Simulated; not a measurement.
CaO:
```xyz
4
Lattice="3.8870 0.0000 0.0000 -1.9435 3.3662 0.0000 0.0000 0.0000 31.0000" Properties=species:S:1:pos:R:3 pbc="T T F"
Ca     0.0000     2.2441    14.3063
O      1.9435     1.1221    14.3507
O      0.0000     2.2441    16.6493
Ca     1.9435     1.1221    16.6937
```
Free-standing layer in the xy plane with vacuum along z and no interaction between images.

Relaxed with PBE.

Task: All from DFT-PBE with PAW potentials, unless another level is named. Give the band gap.

Result: 2.82 eV (indirect).

Task: Give the hole effective mass, in the valley at K.

Result: 8.0 mₑ.

Task: What about the electron effective mass, in the valley at Γ?

Result: 0.76 mₑ.

Space group P-3m1. The layer was typed in or built on a layer type; whether it exists free-standing was not checked. The PBE relaxation kept the symmetry of its start; whether a distortion lowers the energy is not shown.

Potentials: the later of the program's two PAW sets.
